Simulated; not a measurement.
TiC (rock salt), relaxed with PBE (plane waves, PAW): a = b = c = 4.3330 Å, α = β = γ = 90.00°.

* **ΔH_f (eV/atom)**: -0.83
* **B₀ by P(V) fit (GPa)**: 250

Task: The same phase is relaxed and computed with r²SCAN in the same code. What are the cell and these values now?

Result: a = 4.3278 Å, b = 4.3278 Å, c = 4.3278 Å, α = 90.00°, β = 90.00°, γ = 90.00°.

- ΔH_f (eV/atom) = -0.98
- B₀ by P(V) fit (GPa) = 262

All cells were relaxed under the symmetry of their starts (and spin orders); stability against distortions was not tested throughout. Rows with no word on spin ran without spin polarisation.

Potentials: the later of the program's two PAW sets.

The program is a plane-wave DFT code.

Formation energies count from the lowest solids of the elements computed at the same level, not from gases.
